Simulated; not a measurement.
A starting guess for Bi:

```xyz
2
Lattice="2.2716 1.3115 3.9601 -2.2716 1.3115 3.9601 0.0000 -2.6230 3.9601" Properties=species:S:1:pos:R:3 pbc="T T T"
Bi     0.0000     0.0000     2.8156
Bi     0.0000     0.0000     9.0646
```

What pressure and largest force component does PBEsol (plane waves, PAW) find here?

-1.3 GPa and 0.16 eV/Å.

Cell and atoms are relaxed under the start's symmetry. What changes?

The volume shrinks by 2.7 % and the energy changes by -5 meV/atom; space group R-3m. Structure at the end of this first relaxation, on a coarse k-mesh:
```xyz
2
Lattice="2.2624 1.3062 3.8854 -2.2624 1.3062 3.8854 0.0000 -2.6124 3.8854" Properties=species:S:1:pos:R:3 pbc="T T T"
Bi     0.0000     0.0000     2.7574
Bi     0.0000     0.0000     8.8989
```

The PBEsol relaxation kept the symmetry of its start. Spin–orbit coupling is left out wherever it is not named.

Potentials: the earlier of the program's two PAW sets. The files were generated under PBE; for other functionals the program regenerates the frozen cores, and for LDA and PBEsol the local potential too.
